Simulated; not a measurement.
**Calculated field gradients at the nuclei for LiH6ClO7**

The cell is a structure deposited in the COD, ions relaxed with PBE at fixed cell.

Space group P6_3mc (No. 186); a = 7.7190, c = 5.4550 Å, γ = 120.00°.

```
site  Wyckoff  site symmetry       x       y       z
  Li       2a            3m.  0.0000  0.0000  0.2303
   H      12d              1  0.2663  0.3311  0.4735
  Cl       2b            3m.  0.3333  0.6667  0.0181
 O17       6c            .m.  0.1213  0.8787  0.4794
 O23       6c            .m.  0.4366  0.5634  0.9259
 O29       2b            3m.  0.3333  0.6667  0.2851
```

One atom of each set is listed.

The numbers come from a DFT calculation (PBE, plane waves and PAW, scalar-relativistic, 420 eV cutoff, Γ-centred 3×3×4 k-points, Fermi–Dirac smearing 0.02 eV).

C_Q = eQV_zz/h, which is 24.18 MHz for Q = 1 b and V_zz = 10²¹ V/m²; η = (V_xx − V_yy)/V_zz.

Li-7: I = 3/2, Q = -40.10 mb; ²H: I = 1, Q = 2.858 mb; ³⁵Cl: I = 3/2, Q = -81.12 mb; ¹⁷O: I = 5/2, Q = -25.58 mb. Q values from Pyykkö, Mol. Phys. 116, 1328 (2018).

```tsv
site	atoms	first shell	V_zz (10²¹ V/m²)	η	C_Q (MHz)
Li	2	6 O at 2.12 Å	<0.005	–	≈0
H	12	1 O at 0.98 Å; also 1 O at 2.03 Å	3.84	0.11	0.265
Cl	2	4 O at 1.46–1.47 Å	-0.42	0.00	0.832
O17	6	2 H at 0.98 Å, 2 Li at 2.12 Å	-14.59	0.79	9.03
O23	6	1 Cl at 1.47 Å; also 2 H at 2.03 Å	19.79	0.07	-12.2
O29	2	1 Cl at 1.46 Å	19.35	0.00	-12.0
```

An axis of threefold or higher order runs through Cl and O29, so V_zz lies along it and η is zero. At H V_zz points along its bond to O (within 1°). At O23 V_zz points along its bond to Cl (within 1°).

The lattice is static: at room temperature water may turn and average the couplings of its hydrogen.

The run behind this (30 atoms in its input) took 2 min on one thread of Arm Neoverse V1, with a peak memory of 0.6 GiB. Command: `dft run input.yaml --threads 1 --pin off --max-ram 3072MiB --backend cpu --events-out ev --progress --plain --runs-dir out`. The host was shared, and the program was a development build.
